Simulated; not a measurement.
Crystals of one structure type (wurtzite) and one family of elements, relaxed and computed with an electronic-structure code at the r²SCAN level (PAW).

```csv
crystal,V (Å³/atom),B₀ by P(V) fit (GPa)
ZnO,11.81,150
CdS,25.40,?
CdSe,28.87,51.4
CdTe,35.28,40.1
```

Task: Fit a straight line to ln B₀ against ln V and predict the withheld value.

Result: Least squares on the 3 shown rows: ln B₀ = -1.20 × ln V + (7.972), with a scatter well below 1 %. For CdS this gives 59.8. The run itself gave 60.3, close to the line but off it by more than the scatter of the three fitted rows.

Not the usual ambient phase: CdTe, wurtzite. All cells were relaxed under the symmetry of their starts (and spin orders); stability against distortions was not tested throughout. Scalar-relativistic: spin–orbit coupling is off unless named, which matters more the heavier the elements.

Potentials: the later of the program's two PAW sets.
